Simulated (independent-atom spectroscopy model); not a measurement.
Calculated: angle-resolved photoelectron peak ratio of a uniform film on a substrate, with effective attenuation lengths from TPP-2M inelastic mean free paths (nominal band gaps) corrected for elastic scattering by the single-scattering albedo, Dirac-Hartree-Slater cross sections, magic-angle geometry in the dipole approximation. Angles are from the surface normal. Film CdTe (5.46 g/cm³) on Si (2.33 g/cm³), photon energy 1486.7 eV, peaks Te 3d5/2 (film) and Si 2s (substrate).

Attenuation lengths: 1.58 nm for the film peak in the film, 2.16 nm for the substrate peak in the film and 2.75 nm in the substrate.

Q: The model is R = R∞·[1 − exp(−d/(L_f cos θ))]/exp(−d/(L_s cos θ)), with L_f and L_s the lengths of the film and substrate peaks in the film, and R∞ = 2.916 the ratio of the two bulk signals. How thick is the film?

```
emission angle (°)  film/substrate ratio
                 0                  1.17
                10                  1.19
                20                  1.26
                30                  1.38
                40                  1.58
                45                  1.73
                50                  1.93
                55                  2.21
```

A: d = 0.58 nm. At normal emission 1 − exp(−d/L_f) = 0.308 and exp(−d/L_s) = 0.764, which gives R ≈ 1.17.
